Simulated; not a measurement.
Question: GaN (rock salt, Fm-3m) is relaxed with HSE06 (plane waves, PAW). What lattice parameters of the conventional cell result?

Answer: a = 4.210 Å.

Question: Is it a metal or does it have a gap at this level?

Answer: A gap of 1.94 eV, indirect.

This is a known high-pressure phase of the composition, computed here at zero pressure and temperature. The cell was relaxed with HSE06 under the symmetry of its start; whether a distortion lowers the energy is not shown. The hybrid was solved on a coarse mesh, the path and, where they were found, the r²SCAN edge points; its band edges are the extreme levels among these. Spin–orbit coupling is left out wherever it is not named.

Potentials: the earlier of the program's two PAW sets.
